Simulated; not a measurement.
Relaxed candidate structures of HfSiO$_{4}$:

A. Cmmm (No. 65), oS12; a = 5.801 Å, b = 5.803 Å, c = 5.584 Å, α = 90.00°, β = 90.00°, γ = 90.00°; Hf 2c (0.000, 0.500, 0.500); O 8n (0.000, 0.291, 0.217); Si 2b (0.000, 0.500, 0.000); non-magnetic

B. I4₁/amd, origin choice 1 (No. 141), tI24, AFLOW prototype A4BC_tI24_141_h_b_a (as in ZrSiO4); a = 6.5821 Å, b = 6.5821 Å, c = 5.9661 Å, α = 90.00°, β = 90.00°, γ = 90.00°; O 16h (0.315, 0.000, 0.068); Si 4b (0.000, 0.000, 0.500); Hf 4a (0.000, 0.000, 0.000); non-magnetic

C. F-43m (No. 216), cF24; a = 8.206 Å, b = 8.206 Å, c = 8.206 Å, α = 90.00°, β = 90.00°, γ = 90.00°; Hf 4d (0.750, 0.750, 0.750); O 16e (0.886, 0.886, 0.886); Si 4a (0.000, 0.000, 0.000); non-magnetic

Task: Put the candidates in order of energy per atom, lowest first, for PBEsol (plane waves to 420 eV, PAW, scalar-relativistic).

Result: B (reference, the lowest among the structures calculated here), C (+0.199 eV/atom), A (+1.260 eV/atom)

Task: Give each candidate's band gap.

Result: No candidate is metallic. A: 0.34 eV (no spin-orbit coupling); B: 5.39 eV (no spin-orbit coupling); C: 4.90 eV (no spin-orbit coupling).

1 run with a doubtful electronic state, a coarser numerical grid, an end not at rest or a source that can't be used is left out. 3 other generated cells of layers, chains or molecules, poorly bound without dispersion, are left out. A, which is kept, also consists of separate chains (along c), so the spacing between its chains is uncertain without dispersion. Each run could gain symmetry but not lose that of its start, so entries can be saddle points. B has the zircon-type structure of the mineral hafnon. A and C are generated cells (drawn at random or placed on a structure type) that were not matched to a known phase here. Each structure is listed in the lowest spin state found for it. Static energies at zero pressure. The runs use different k-meshes, so differences are rounded accordingly. No spin polarisation in the result. The d or f electrons are treated with no Hubbard U. Gaps of cells over 8 atoms come from the SCF mesh and high-symmetry points alone.
